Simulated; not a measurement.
AlP:
```cif
data_Al3P3
_chemical_formula_sum 'Al3 P3'
_space_group_name_H-M_alt 'P6222'
_space_group_IT_number 180
_space_group_name_Hall 'P 62 2 (0 0 4)'
_cell_length_a 3.85087
_cell_length_b 3.85087
_cell_length_c 8.68996
_cell_angle_alpha 90.000
_cell_angle_beta 90.000
_cell_angle_gamma 120.000
loop_
_atom_site_label
_atom_site_type_symbol
_atom_site_symmetry_multiplicity
_atom_site_Wyckoff_symbol
_atom_site_fract_x
_atom_site_fract_y
_atom_site_fract_z
_atom_site_occupancy
Al1 Al 3 d 0.50000 0.00000 0.50000 1
P1 P 3 c 0.50000 0.00000 0.00000 1
```

Relaxed at zero pressure with plane-wave PAW PBE.

### Question
The volume is lowered by 9 % and shape and atoms relax at that volume. What pressure results, and how do the axes share the change?

### Answer
10.4 GPa; a -3.5 %, b -3.5 %, c -2.4 %; the energy rises by 50 meV/atom.

### Question
The gap sampled on the k-mesh is 0.95 eV before. And after?

### Answer
0.79 eV.

### Question
Give the new structure.

### Answer

Space group P6₂22 (No. 180); a = b = 3.7179 Å, c = 8.4838 Å, α = β = 90.00°, γ = 120.00°

```
atom  site  symmetry       x       y       z
----  ----  --------  ------  ------  ------
Al      3d       222  0.5000  0.0000  0.5000
P       3c       222  0.5000  0.0000  0.0000
```

The phase is kept; no other phase was compared at this pressure.

Space group P6_222. The start of the workflow was typed in or built on a structure type; neither database checked (COD, Materials Project) lists it. It is not the phase usual at ambient conditions (space group No. 216). Symmetry was held in the PBE relaxation; its stability against distortions is not shown here.

Potentials: the later of the program's two PAW sets.
